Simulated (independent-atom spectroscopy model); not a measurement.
# X-ray reflectivity of Ti / WO₃ / GaAs / Pt / Si

Model calculation of the specular X-ray reflectivity by Parratt recursion with Névot-Croce roughness and Henke factors; no beam divergence or background; θ is the grazing angle of incidence, not 2θ. Photon energy 6930.3 eV; layers from the top.

```
layer  density (g/cm³)  thickness (nm)  roughness of its top (nm)
   Ti             4.26             4.2                       0.45
  WO₃             6.24            28.7                       0.11
 GaAs             4.99            14.2                       0.34
   Pt            20.54            4.25                       0.36
   Si             2.33       substrate                       0.46
```

(θ (°), log₁₀ R): (0.070, -0.02), (0.090, -0.02), (0.110, -0.03), (0.130, -0.04), (0.150, -0.04), (0.170, -0.05), (0.190, -0.06), (0.210, -0.06), (0.230, -0.07), (0.250, -0.08), (0.270, -0.10), (0.290, -0.11), (0.310, -0.13), (0.330, -0.16), (0.350, -0.21), (0.370, -0.34), (0.390, -0.50), (0.410, -0.94), (0.430, -1.06), (0.450, -0.66), (0.470, -1.11), (0.490, -1.23), (0.510, -0.77), (0.530, -0.88), (0.550, -1.20), (0.570, -0.93), (0.590, -0.81), (0.610, -0.93), (0.630, -1.06), (0.650, -0.92), (0.670, -0.86), (0.690, -0.97), (0.710, -1.12), (0.730, -1.07), (0.750, -1.00), (0.770, -1.09), (0.790, -1.27), (0.810, -1.31), (0.830, -1.20), (0.850, -1.20), (0.870, -1.36), (0.890, -1.52), (0.910, -1.45), (0.930, -1.35), (0.950, -1.42), (0.970, -1.66), (0.990, -1.84), (1.010, -1.73), (1.030, -1.65), (1.050, -1.78)

The reflectivity stays below one half from 0.37° on. Away from its ends the grid shows 8 minima deeper than 0.02 in log₁₀ R, and log₁₀ R is -1.8 at 1.05°.
